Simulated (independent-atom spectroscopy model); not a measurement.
X-ray reflectivity of SiO₂ / ZrN / Sc / GaN

Simulated: specular X-ray reflectivity by Parratt recursion with Névot-Croce roughness and Henke factors; no beam divergence or background; θ is the grazing angle of incidence, not 2θ. Photon energy 10000 eV; layers from the top.

```
layer  density (g/cm³)  thickness (nm)  roughness of its top (nm)
 SiO₂             2.12            1.86                       0.51
  ZrN             6.68            1.99                       0.62
   Sc             2.72             3.8                       0.66
  GaN             6.15       substrate                       0.66
```

(θ (°), log₁₀ R): (0.100, -0.01), (0.150, -0.02), (0.200, -0.04), (0.250, -0.11), (0.300, -2.99), (0.350, -1.75), (0.400, -1.63), (0.450, -1.67), (0.500, -1.79), (0.550, -1.96), (0.600, -2.17), (0.650, -2.42), (0.700, -2.72), (0.750, -3.06), (0.800, -3.45), (0.850, -3.87), (0.900, -4.29), (0.950, -4.56), (1.000, -4.60), (1.050, -4.52), (1.100, -4.43), (1.150, -4.36), (1.200, -4.33), (1.250, -4.34), (1.300, -4.39), (1.350, -4.49), (1.400, -4.65), (1.450, -4.86), (1.500, -5.13), (1.550, -5.47), (1.600, -5.85), (1.650, -6.09), (1.700, -6.07), (1.750, -5.99), (1.800, -5.98), (1.850, -6.05), (1.900, -6.18), (1.950, -6.36), (2.000, -6.58), (2.050, -6.77), (2.100, -6.87), (2.150, -6.89), (2.200, -6.90), (2.250, -6.94), (2.300, -7.02), (2.350, -7.15), (2.400, -7.34), (2.450, -7.58), (2.500, -7.88), (2.550, -8.24)

The reflectivity stays below one half from 0.3° on. Away from its ends the grid shows 3 minima deeper than 0.02 in log₁₀ R, and log₁₀ R is -8.2 at 2.55°.
